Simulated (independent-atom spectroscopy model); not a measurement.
## X-ray reflectivity of BN / Sc / MgO / La / GaAs

Calculated: specular X-ray reflectivity by Parratt recursion with Névot-Croce roughness and Henke factors; no beam divergence or background; θ is the grazing angle of incidence, not 2θ. Photon energy 8047.8 eV; layers from the top.

| layer | density (g/cm³) | thickness (nm) | roughness of its top (nm) |
| --- | --- | --- | --- |
| BN | 2.04 | 15.9 | 0.13 |
| Sc | 2.93 | 13.8 | 0.51 |
| MgO | 3.13 | 3 | 0.44 |
| La | 5.43 | 3.54 | 0.51 |
| GaAs | 5.32 | substrate | 0.23 |

```csv
θ (°),log₁₀ R
0.08,0.00
0.11,0.00
0.14,0.00
0.17,-0.01
0.2,-0.02
0.23,-0.11
0.26,-0.67
0.29,-0.57
0.32,-1.22
0.35,-1.18
0.38,-1.51
0.41,-2.30
0.44,-3.40
0.47,-2.42
0.5,-2.51
0.53,-3.54
0.56,-2.87
0.59,-2.37
0.62,-2.39
0.65,-2.88
0.68,-5.68
0.71,-3.22
0.74,-3.07
0.77,-3.69
0.8,-4.08
0.83,-3.14
0.86,-3.01
0.89,-3.34
0.92,-4.43
0.95,-3.91
0.98,-3.61
1.01,-3.99
1.04,-5.55
1.07,-3.84
1.1,-3.58
1.13,-3.77
1.16,-4.46
1.19,-4.36
1.22,-3.99
1.25,-4.15
1.28,-5.10
1.31,-4.77
1.34,-4.18
1.37,-4.14
1.4,-4.43
1.43,-4.72
1.46,-4.56
1.49,-4.50
1.52,-4.70
1.55,-5.08
1.58,-5.19
1.61,-4.85
1.64,-4.60
1.67,-4.57
1.7,-4.78
1.73,-5.21
1.76,-5.02
1.79,-4.78
1.82,-4.93
1.85,-5.77
```

The reflectivity stays below one half from 0.26° on. Away from its ends the grid shows 13 minima deeper than 0.02 in log₁₀ R, and log₁₀ R is -5.8 at 1.85°.
